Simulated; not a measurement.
CsCl (rock salt, Fm-3m), plane-wave PAW LDA. The conduction-band minimum lies at Γ, with 1 equivalent valley. Second derivatives d²E/dk² of the lowest band at one valley (eV·Å²), along Cartesian directions:

| direction | d²E/dk² |
|---|---|
| [100] | 20.32 |
| [010] | 20.32 |
| [001] | 20.32 |
| [110] | 20.33 |
| [101] | 20.33 |
| [011] | 20.33 |

Problem. Find the principal effective masses, the density-of-states mass and the conductivity mass.

Solution. Off-diagonal terms follow from H_xy = H[110] − (H_xx + H_yy)/2, and m*/mₑ = 7.620 eV·Å² over each eigenvalue: 0.37, 0.38, 0.38. One valley's DOS mass (m₁m₂m₃)^(1/3) = 0.38, conductivity mass 3/(Σ 1/mᵢ) = 0.38 mₑ.

Problem. What effective density of states Nc follows at 300 K for parabolic valleys?

Solution. Nc = 2.509e19 × 1 × (0.38)^(3/2) ≈ 5.9e18 cm⁻³.

The workflow started from a Materials Project entry (that database holds measured and hypothetical structures alike); the Crystallography Open Database files this formula in space group No. 225, but the cells were not matched. It is not the phase usual at ambient conditions (space group No. 221). The cell was relaxed with LDA under the symmetry of its start; its stability against distortions is not shown here. Spin–orbit coupling is left out wherever it is not named.

Potentials: the earlier of the program's two PAW sets. The files were generated under PBE; for other functionals the program regenerates the frozen cores, and for LDA and PBEsol the local potential too.

Edges and masses are those of Kohn–Sham bands, whose gap is no quasiparticle gap.
